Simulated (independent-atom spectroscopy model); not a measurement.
YbBi₂: photoelectron survey

Material: YbBi₂, density 10.534 g/cm³ (from a DFT-relaxed cell). Peak areas are calculated for a homogeneous solid (computed cross sections, dipole angular factors, TPP-2M paths, tabulated binding energies of the elements, no chemical shifts). The TPP-2M gap parameter is set to 0, which shortens the paths if the solid is an insulator. Listed are full shells bound by more than 14 eV, with kinetic energy above 150 eV and area above 1 % of the strongest (a doublet is listed only if both partners pass the cuts on binding and kinetic energy, and then whole if its stronger partner passes 1 %); Auger lines and the 2s levels of N, O and F are left out, and shallow levels are bands in real solids.

Input settings:

```yaml
task: "xps"
elements: ["Yb", "Bi"]
counts: [1, 2]
density: 10.534   # g/cm^3
photon_energy: 1253.6   # eV
source_analyser_angle: 90   # deg
valence_electrons: 18
tpp_gap_parameter: 0.0   # eV
```

Conditions: photon energy 1253.6 eV, 90° between source and analyser.

```csv
binding energy (eV),assignment,relative intensity
23.8,Bi 5d5/2,12.1
24.1,Yb 5p3/2,2.1
26.9,Bi 5d3/2,8.1
30.3,Yb 5p1/2,0.99
52.0,Yb 5s,1.1
92.6,Bi 5p3/2,9.3
119.0,Bi 5p1/2,3.4
157.0,Bi 4f7/2,100.0
159.3,Bi 5s,3.8
162.3,Bi 4f5/2,77.8
182.4,Yb 4d5/2,25.9
191.2,Yb 4d3/2,17.6
339.7,Yb 4p3/2,13.0
388.7,Yb 4p1/2,5.2
440.1,Bi 4d5/2,63.1
464.0,Bi 4d3/2,39.5
480.5,Yb 4s,4.5
678.8,Bi 4p3/2,23.5
805.2,Bi 4p1/2,5.6
939.0,Bi 4s,5.3
```

Question: How do the shares of the listed intensity compare with the atomic fractions?

Answer: Bi: 83.3 % of the intensity, 66.7 % of the atoms; Yb: 16.7 % of the intensity, 33.3 % of the atoms. Subshell cross sections and mean free paths differ from peak to peak.
